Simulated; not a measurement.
BaF₂:
```xyz
12
Lattice="6.6428 0.0000 0.0000 0.0000 4.0136 0.0000 0.0000 0.0000 7.8573" Properties=species:S:1:pos:R:3 pbc="T T T"
Ba     1.6597     3.0102     0.8996
Ba     4.9831     1.0034     6.9577
Ba     1.6617     1.0034     4.8283
Ba     4.9811     3.0102     3.0291
F      0.1844     1.0034     2.6160
F      6.4584     3.0102     5.2413
F      3.1370     3.0102     6.5447
F      3.5058     1.0034     1.3127
F      4.2598     1.0034     4.4807
F      2.3830     3.0102     3.3766
F      5.7044     3.0102     0.5521
F      0.9384     1.0034     7.3052
```

x, y and z are the axes in which the lattice vectors are written.

**Question.** Give the high-frequency dielectric tensor and the Born effective charge tensors of the independent atoms from DFPT, PBEsol (plane waves, PAW).

**Answer.** 
ε∞:
```
2.63  0.00  0.00
0.00  2.62  0.00
0.00  0.00  2.63
```
Z* of atom 1 (Ba), rows: field, columns: displacement, in e:
```
2.63  0.00  0.09
0.00  2.65  0.00
0.11  0.00  2.73
```
Z* of atom 5 (F), rows: field, columns: displacement, in e:
```
-1.34   0.00  -0.03
 0.00  -1.36   0.00
 0.00   0.00  -1.25
```
Z* of atom 9 (F), rows: field, columns: displacement, in e:
```
-1.29   0.00   0.09
 0.00  -1.29   0.00
 0.08   0.00  -1.48
```

Space group Pnma. The workflow started from a Materials Project entry (that database holds measured and hypothetical structures alike); the Crystallography Open Database copy checked does not list it. It is not the phase usual at ambient conditions (space group No. 225). The PBEsol relaxation kept the symmetry of its start; its stability against distortions is not shown here. Spin–orbit coupling is left out wherever it is not named.

Potentials: the later of the program's two PAW sets.
